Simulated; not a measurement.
Au3S4: balancing the decomposition

All numbers below come from an electronic-structure code, DFT PBE, scalar-relativistic, plane waves, PAW. All cells share a 420 eV cutoff and Γ-centred k meshes spaced at most about 0.3 Å⁻¹ (about 0.25 or finer for metals, 2π included). No spin polarisation.

The zero of energy is the elements' standard structures at the same level; no fitted shifts are applied.

These are static total energies at zero pressure. Spin–orbit coupling, which can matter for Au, is left out. In Au3S4 Pm-3m an odd number of electrons in the primitive cell allows no gap without spin; a larger cell or a magnetic state could open one. A magnetic state wasn't ruled out in cells without spin, among them Au3S4 Pm-3m. The reference form of S is held partly by dispersion forces, which this level lacks.

A trial structure of Au3S4 (reached from: W3N4 type (Pm-3m); relaxed: space group Pm-3m (No. 221), a = 5.149 Å) has a formation energy of 0.345 eV/atom. At its composition the lowest mixture among the elements and 1 reference phase computed alike (others may be missing) consists of these:

```json
{"phase": "S (solid)", "source": "element", "ΔE_f (eV/atom)": "-0.001"}
{"phase": "Au2S (Pn-3m)", "source": "Materials Project", "ΔE_f (eV/atom)": "-0.095"}
```

The lowest database cell of S (-0.001) lies slightly below the reference, hence the non-zero entry.

Task: Write the balanced decomposition and find its energy per atom, per formula unit and per mole of formula units.

Result: Balancing Au and S gives 2 Au3S4 → 5 S + 3 Au2S. The left side holds 14 atoms, and the products take 5/14 (S) and 9/14 (Au2S) of them. The mixture therefore lies at 5/14 × (-0.001) + 9/14 × (-0.095) = -0.061 eV/atom. The reaction energy is -0.061 − (0.345) = -0.406 eV/atom. Times 7 atoms that is -2.842 eV per Au3S4, and times 96.485 it is -274 kJ per mole of Au3S4. Decomposition is downhill, so the trial structure is unstable against this mixture.
